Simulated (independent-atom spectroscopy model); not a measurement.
Simulated for a thin foil from relativistic binary-encounter-Bethe cross sections with tabulated yields, Coster-Kronig feeding and branching; no absorption or detector response. Only a fixed set of main lines is modelled (Kα, Kβ; from Sc Lℓ, Lη, Lα, Lβ1-4,6,15, Lγ1-3; from Gd Mα and Mβ, which are rough), and Siegbahn partners within 80 eV are merged at their weighted mean. Lines under 0.5 % are left out. Conditions: 200 keV beam, spectrum up to 10 keV.

Question: Which composition gives this spectrum?

```csv
energy (keV),relative intensity
0.525,66.9
1.254,100.0
```

In this model the signal per atom, relative to the largest, is 0.669 for the peak at 0.525, 1.00 for the peak at 1.254.

A. MgO
B. MgO₂
C. Mg₃O
D. Mg₂O

Answer: A. Assignments: 0.525 O Kα1,2, 1.254 Mg Kα1,2. Intensity over signal per atom gives O 66.9/0.669 ≈ 100, Mg 100.0/1.00 ≈ 100, in the ratio 1 : 1.
